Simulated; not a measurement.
Given:

hypothetical SiSe2 (2H-MoS2 type, space group P6_3/mmc)

```cif
data_Se4Si2
_chemical_formula_sum 'Si2 Se4'
_space_group_name_H-M_alt 'P63/mmc'
_space_group_IT_number 194
_space_group_name_Hall '-P 6c 2c'
_cell_length_a 3.47755
_cell_length_b 3.47755
_cell_length_c 11.28599
_cell_angle_alpha 90.000
_cell_angle_beta 90.000
_cell_angle_gamma 120.000
loop_
_atom_site_label
_atom_site_type_symbol
_atom_site_symmetry_multiplicity
_atom_site_Wyckoff_symbol
_atom_site_fract_x
_atom_site_fract_y
_atom_site_fract_z
_atom_site_occupancy
Si1 Si 2 c 0.33333 0.66667 0.25000 1
Se1 Se 4 f 0.66667 0.33333 0.11056 1
```

The volume is varied about the relaxed value V₀ at fixed cell shape. The atoms relax within the cell's symmetry.

Method: PBE-D3(BJ) (plane waves to 420 eV, PAW, scalar-relativistic). k mesh 15×15×4 (Γ-centred), Fermi-Dirac smearing 0.05 eV. The energy includes the smearing's −TS. Compression counts positive. With the shape held, the modulus is that of even scaling; a crystal free to change shape is softer. SiSe2 was placed on the 2H-MoS2 prototype; in this space group it isn't among the measured cells at hand, so it is a hypothetical phase, unless it forms under other conditions; the measured ambient cells at hand have space group No. 72. SiSe2 was relaxed with its symmetry unable to fall. The PAW data are the program's earlier set. The zero of ΔE is the relaxed starting cell.

The scan covers V/V₀ from 0.940 to 1.060 in 11 points.

What is ΔE at V/V₀ = 0.940?

17 meV/atom.

What pressure does the cell carry at V/V₀ = 0.940?

4.8 GPa.

What is ΔE at V/V₀ = 1.060?

13 meV/atom.

(A scan under strain: stresses follow from slopes of the energy per volume, elastic moduli from its curvatures.)
